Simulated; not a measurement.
TaS$_{2}$:
```
CELL_PARAMETERS angstrom
      3.34077     0.00000     0.00000
     -1.67039     2.89319     0.00000
      0.00000     0.00000    14.87141
ATOMIC_POSITIONS crystal
  Ta 0.66667 0.33333 0.25000
  Ta 0.33333 0.66667 0.75000
  S  0.00000 0.00000 0.35509
  S  0.00000 0.00000 0.64491
  S  0.00000 0.00000 0.85509
  S  0.00000 0.00000 0.14491
```

Relaxed with PBE. Special points in fractions of this cell's reciprocal vectors: Γ (0.000, 0.000, 0.000); M (0.500, 0.000, 0.000); K (0.333, 0.333, 0.000); A (0.000, 0.000, 0.500); L (0.500, 0.000, 0.500); H (0.333, 0.333, 0.500).

Q: List the band energies nearest the Fermi level at these points for the unnamed program at the PBE level (PAW).

A: In eV from the Fermi level; about four levels below and three above (degenerate sets whole), none deeper than 8.9 eV; points with the same levels are listed once.

| k | below | above |
|---|---|---|
| Γ | -1.33 -1.33 -1.33 -1.33 -1.23 | 0.83 1.24 3.22 3.22 |
| M | -1.29 -1.28 -0.30 -0.24 | 3.57 3.57 3.91 |
| K | -2.72 -2.72 -1.88 -1.65 | 0.67 0.67 2.32 2.32 |
| A | -1.33 -1.33 -1.33 -1.33 | 1.06 1.06 3.22 3.22 3.22 3.22 |
| L | -1.29 -1.29 -0.27 -0.27 | 3.57 3.57 3.93 3.93 |
| H | -2.72 -2.72 -1.76 -1.76 | 0.67 0.67 2.32 2.32 |

Space group P6_3/mmc. The workflow started from a Materials Project entry (that database holds measured and hypothetical structures alike); the Crystallography Open Database files this formula in space group No. 194, but the cells were not matched. It is not the phase usual at ambient conditions (space group No. 164). The PBE relaxation kept the symmetry of its start; whether a distortion lowers the energy is not shown. The run is not spin-polarised. A crystal of weakly bound layers computed without a dispersion correction: the cell and the soft elastic constants depend strongly on that. Spin–orbit coupling is left out wherever it is not named.

Potentials: the later of the program's two PAW sets.
